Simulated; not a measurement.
# RaHg2 (AlB2-type structure)

The computed numbers are results of PBEsol, scalar-relativistic (no spin polarisation) in a plane-wave PAW code at 600 eV, 8×8×8 k-mesh, Gaussian smearing of 0.05 eV; PAW files: the program's generated set soft_2.

```
CELL_PARAMETERS angstrom
5.12630 0.00000 0.00000
-2.56315 4.43950 0.00000
0.00000 0.00000 4.32843
ATOMIC_POSITIONS crystal
Ra 0.00000 0.00000 0.00000
Hg 0.33333 0.66667 0.50000
Hg 0.66667 0.33333 0.50000
```

The cell came from substitution into a structure type; no database entry of this phase was matched, which doesn't show that none exists.

The cell above was scaled in volume, and shape and atoms were relaxed at each volume within its symmetry. Energies are counted from the cell above.

At this volume the pressure is -0.04 GPa.

| V (Å³/atom) | ΔE (meV/atom) | P from the stress (GPa) |
| --- | --- | --- |
| 31.522 | 4.04 | 1.16 |
| 32.179 | 0.69 | 0.50 |
| 32.836 | 0.00 | -0.04 |
| 33.492 | 1.49 | -0.63 |
| 34.149 | 4.90 | -1.01 |

**Question.** Do the energies and the pressures agree? Compare −ΔE/ΔV between neighbouring points (1 meV/Å³ = 0.1602 GPa) with the mean of their pressures.

**Answer.** 
```
interval (Å³/atom)  −ΔE/ΔV (GPa)  mean P (GPa)
    31.52 to 32.18           0.8           0.8
    32.18 to 32.84           0.2           0.2
    32.84 to 33.49          -0.4          -0.3
    33.49 to 34.15          -0.8          -0.8
```
They differ by 0.06 GPa at most.

**Question.** What do the two routes give for V0, B0 and B0′?

**Answer.** A third-order Birch–Murnaghan fit of the energies: V0 = 32.70 Å³/atom, B0 = 28 GPa, B0′ = 7.2. A polynomial of P in ln V, with B = −dP/d ln V at P = 0: V0 = 32.75 Å³/atom, B0 = 29 GPa, B0′ = 4.7. The two B0′ disagree, so these points don't fix it: a third derivative leans on the end points, and mesh and smearing noise enter it strongly.

B0·V0 = 27.9 GPa × 32.70 Å³ = 5.70 eV/atom sets the scale: near the minimum ΔE ≈ ½ B0 V0 x², with x = V/V0 − 1, and a pressure of 0.28 GPa squeezes the volume by about 1 %.

Scalar-relativistic only: spin–orbit splittings of the heavy atoms' levels are missing. The run is a metal.

Wall-clock times with 3 atoms in the input, where recorded: PBEsol fixed-volume relaxation (4 runs), 14 to 18 s each; PBEsol single point, 21 s. They ran on 4 threads (processor not recorded). The times give a sense of scale, and aren't a controlled comparison. The program was a development build.
